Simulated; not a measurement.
ISi:
```yaml
crystal:
  lattice:
    - [4.01966, 0.00000, 0.00000]
    - [-2.00983, 3.48112, 0.00000]
    - [0.00000, 0.00000, 38.00000]
  atoms:
    - { symbol: Si, position: [0.33333, 0.66667, 0.49098] }
    - { symbol: Si, position: [0.66667, 0.33333, 0.50902] }
    - { symbol: I, position: [0.33333, 0.66667, 0.42629] }
    - { symbol: I, position: [0.66667, 0.33333, 0.57371] }
```
The layer is periodic in x and y and isolated along z.

Relaxed with r²SCAN+D4.

**Question.** All from plane-wave PAW r²SCAN+D4, unless another level is named. Give the electron affinity (Kohn–Sham).

**Answer.** 3.87 eV.

**Question.** Predict the hole effective mass with spin–orbit coupling, in the valley at Γ.

**Answer.** 0.31 mₑ.

**Question.** Predict the ionisation potential (Kohn–Sham).

**Answer.** 4.84 eV.

**Question.** What about the electron effective mass, in the valley at Γ?

**Answer.** 0.14 mₑ.

**Question.** Give the gap with spin–orbit coupling.

**Answer.** 0.70 eV.

Space group P-3m1 (capped honeycomb (chair)-type). The layer was typed in or built on a layer type; whether it exists free-standing was not checked. The cell was relaxed with r²SCAN+D4 under the symmetry of its start; whether a distortion lowers the energy is not shown. Spin–orbit coupling is left out wherever it is not named.

Potentials: the later of the program's two PAW sets.
